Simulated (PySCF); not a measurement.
HFTe (SMILES F[TeH]): properties at several levels of theory

```json
[
 {"quantity": "dipole moment", "value": "2.30 D", "level": "CAM-B3LYP/def2-TZVPD, PySCF", "conditions": "[1]"},
 {"quantity": "dipole moment", "value": "2.26 D", "level": "ωB97X/def2-TZVPD, PySCF", "conditions": "[1]"},
 {"quantity": "highest occupied level", "value": "-8.00 eV", "level": "CAM-B3LYP/def2-TZVPD, PySCF", "conditions": "[1]"},
 {"quantity": "highest occupied level", "value": "-8.92 eV", "level": "ωB97X/def2-TZVPD, PySCF", "conditions": "[1]"},
 {"quantity": "mean static polarisability", "value": "40.9 bohr³", "level": "CAM-B3LYP/def2-TZVPD, PySCF", "conditions": "[1]"},
 {"quantity": "mean static polarisability", "value": "41.2 bohr³", "level": "ωB97X/def2-TZVPD, PySCF", "conditions": "[1]"},
 {"quantity": "orbital gap", "value": "6.42 eV", "level": "CAM-B3LYP/def2-TZVPD, PySCF", "conditions": "[1]"},
 {"quantity": "orbital gap", "value": "8.42 eV", "level": "ωB97X/def2-TZVPD, PySCF", "conditions": "[1]"}
]
```

[1] gas phase, geometry r2SCAN-D4/def2-TZVP.

Each value carries the errors of the level beside it; levels differ from row to row.
